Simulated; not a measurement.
Starting cell, hypothetical CrGe (rock salt):

```xyz
2
Lattice="0.0000 2.4668 2.4668 2.4668 0.0000 2.4668 2.4668 2.4668 0.0000" Properties=species:S:1:pos:R:3 pbc="T T T"
Ge     0.0000     0.0000     0.0000
Cr     2.4668     2.4668     2.4668
```

In each cell atom 2 (Cr, nearest neighbour Ge at 2.467 Å; its periodic images, 3.5 Å or more away, move with it) moves by s·(0.577, 0.577, 0.577) (along Cartesian [111]), the rest being held.

These are PBEsol (plane waves to 420 eV, PAW, scalar-relativistic) values and carry that method's errors. k mesh 13×13×13 (Γ-centred), Fermi-Dirac smearing 0.05 eV. The energy includes the smearing's −TS. With partly filled bands, energies and forces of such displacements shift with the k mesh and the smearing. CrGe was placed on the rocksalt prototype; in this space group it isn't among the measured cells at hand, so it is a hypothetical phase, unless it forms under other conditions. CrGe was relaxed with its symmetry unable to fall. Relaxed CrGe ends ferromagnetic. The PAW data are the program's earlier set. The magnetic order is the one the run started from; other orders were not tried. ΔE is measured from the undisplaced structure. The last digit holds for this mesh only.

```tsv
s (Å)	ΔE (meV/cell)
-0.490	withheld
-0.392	611.8
-0.294	352.0
-0.196	159.7
-0.098	40.5
0.000	0.0
0.098	40.5
0.196	159.7
0.294	352.0
0.392	611.8
0.490	withheld
```

**Question.** Fit an even polynomial form (powers 2, 4, 6) to the given rows and predict ΔE at s = 0.490.

**Answer.** Least squares on the 9 given rows: ΔE = (4237)·s² + (-2216)·s⁴ + (3597)·s⁶, in meV/cell with s in Å; root-mean-square residual 0.00 meV/cell. At 0.490 the fit gives 939.3 meV/cell; the calculation gives 932.4 meV/cell, so the extrapolation is off by 6.9 (+0.7 %). The quadratic term alone would give 1017.3 meV/cell.

(A displaced cell: forces are minus the slopes of the energy, force constants its curvatures, and phonons follow from these.)
